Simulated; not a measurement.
Starting cell, CsPbF$_{3}$ (cubic perovskite):

```
CELL_PARAMETERS angstrom
      4.83343     0.00000     0.00000
      0.00000     4.83343     0.00000
      0.00000     0.00000     4.83343
ATOMIC_POSITIONS crystal
  Cs 0.50000 0.50000 0.50000
  Pb 0.00000 0.00000 0.00000
  F  0.00000 0.50000 0.00000
  F  0.50000 0.00000 0.00000
  F  0.00000 0.00000 0.50000
```

In this cell atom 1 (Cs, nearest neighbour F at 3.418 Å; its periodic images, 4.8 Å or more away, move with it) is moved by u·(1.000, 0.000, 0.000) + v·(0.000, 1.000, 0.000); the rest is frozen.

The numbers are results of r2SCAN (plane waves to 500 eV, PAW, scalar-relativistic), not measurements. k mesh 6×6×6 (Γ-centred), Fermi-Dirac smearing 0.05 eV. The energy includes the smearing's −TS. Points where atoms come too close for the PAW data are left out (x in tables, blank in figures). CsPbF3 was relaxed with its symmetry unable to fall. Spin-orbit coupling is left out, though Pb is heavy.

Changes of ΔE (eV/cell) from the point u = 0.000 Å, v = 0.000 Å when one coordinate moves alone (two changes are said to add if the coupling is within 5 % of the smaller one, nearly so within 20 %):

```
point                      change
-------------------------  ------
u = 0.000 Å, v = -1.130 Å  0.6662
u = 0.000 Å, v = -0.753 Å  0.2382
u = 0.000 Å, v = -0.377 Å  0.0486
u = -1.130 Å, v = 0.000 Å  0.6662
u = -0.753 Å, v = 0.000 Å  0.2382
u = -0.377 Å, v = 0.000 Å  0.0486
u = 0.377 Å, v = 0.000 Å   0.0486
u = 0.753 Å, v = 0.000 Å   0.2382
u = 1.130 Å, v = 0.000 Å   0.6662
u = 0.000 Å, v = 0.377 Å   0.0486
u = 0.000 Å, v = 0.753 Å   0.2382
u = 0.000 Å, v = 1.130 Å   0.6662
```

**Question.** What is the change at u = -0.377 Å, v = -0.753 Å, where both move, and how far is it from the sum?

**Answer.** The sum of the single changes is 0.0486 + (0.2382) = 0.2868; the calculation gives 0.3982, so the coupling contributes 0.1114 (over 20 % of the smaller single change, not additive).

**Question.** Do the two effects add at u = -0.377 Å, v = 0.377 Å? Give the computed change.

**Answer.** The sum of the single changes is 0.0486 + (0.0486) = 0.0972; the calculation gives 0.1211, so the coupling contributes 0.0239 (over 20 % of the smaller single change, not additive).

**Question.** What is the change at u = -0.377 Å, v = -1.130 Å, where both move, and how far is it from the sum?

**Answer.** The sum of the single changes is 0.0486 + (0.6662) = 0.7148; the calculation gives 1.0106, so the coupling contributes 0.2958 (over 20 % of the smaller single change, not additive).

(For displaced atoms, the force is minus the slope of the energy, and its curvature is a force constant, which sets phonon frequencies.)
